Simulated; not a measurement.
Input:

KF:
```xyz
2
Lattice="0.0000 2.6533 2.6533 2.6533 0.0000 2.6533 2.6533 2.6533 0.0000" Properties=species:S:1:pos:R:3 pbc="T T T"
K      0.0000     0.0000     0.0000
F      2.6533     2.6533     2.6533
```

This is the PBEsol-relaxed structure.

**Question.** All from PBEsol in a plane-wave PAW code, unless another level is named. Predict the electronic dielectric constant ε∞ (DFPT).

**Answer.** 2.02.

**Question.** Predict the Born charges (a third of the trace).

**Answer.** K +1.14, F -1.14 e.

Space group Fm-3m (rock salt). The PBEsol relaxation kept the symmetry of its start.

Potentials: the later of the program's two PAW sets.
